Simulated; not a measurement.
**Computed properties of Mn4N**

Mn₄N:
```
Mn4N
1.0
    3.68565     0.00000     0.00000
    0.00000     3.68565     0.00000
    0.00000     0.00000     3.68565
Mn N
4 1
Direct
  0.00000   0.00000   0.00000
  0.50000   0.50000   0.00000
  0.00000   0.50000   0.50000
  0.50000   0.00000   0.50000
  0.50000   0.50000   0.50000
```
The run is spin-polarised; directions of the spins, atom by atom: ↑ ↓ ↓ ↓ 0.

Space group Pm-3m (No. 221); conventional cell a = 3.686 Å, b = 3.686 Å, c = 3.686 Å, α = 90.00°, β = 90.00°, γ = 90.00°.

Method: DFT-PBEsol with PAW potentials. The cell and atoms are relaxed at this level. Other levels are named where they apply.

### Cell and energy

```yaml
volume_per_atom: 10.01 Å³
density: 7.75 g/cm³
Formation energy from the elements (no fitted shifts): -197 meV/atom
```

### Electronic structure

```yaml
electronic_character: metallic (no gap)
Density of states at the Fermi level: 1.1 states/eV per atom (mean over ±0.08 eV)
```

### Magnetism

```yaml
magnetic_order: ferrimagnetic
net_moment: 0.31 μB per atom
```

### Mechanics

```yaml
mechanical_stability: stable (all eigenvalues of C positive)
hill_bulk_and_shear_moduli: 258 and 167 GPa
Young's modulus: 412 GPa
Poisson's ratio: 0.23
debye_temperature_from_the_elastic_constants: 711 K
```

The first step of the workflow began from a Materials Project structure, measured or hypothetical; the Crystallography Open Database copy checked does not list it. Whether it is the stable phase at ambient conditions was not checked. Symmetry was held in the PBEsol relaxation; whether a distortion lowers the energy is not shown. The final state is ferrimagnetic, chosen from 5 collinear starts compared on coarse meshes (ties went to the first, and starts can fall back to one state), not a proven ground state. The volume lies far below that of the usual cell of this phase: another minimum, or an error of the functional. No Hubbard U is applied. As this level gives no gap, shear constants depend on the k-mesh and smearing (Fermi–Dirac, 0.1 eV here). On the denser mesh and wider smearing of the elastic run this cell carries a stress of 0.4 GPa. The references are the lowest solids computed at this level, not always the standard phases (solids in place of the gases).

Potentials: the earlier of the program's two PAW sets. The files were generated under PBE; for other functionals the program regenerates the frozen cores, and for LDA and PBEsol the local potential too.
